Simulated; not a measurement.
Task: AlN (rock salt, Fm-3m) is relaxed with DFT-r²SCAN+D4 with PAW potentials. What lattice parameters of the conventional cell result?

Result: a = 4.026 Å.

Task: Is it a metal or does it have a gap at this level?

Result: A gap of 5.61 eV, indirect.

This is a known high-pressure phase of the composition, computed here at zero pressure and temperature. The cell was relaxed with r²SCAN+D4 under the symmetry of its start; its stability against distortions is not shown here. The volume moved by -38 % from the start of the relaxation.

Potentials: the later of the program's two PAW sets.
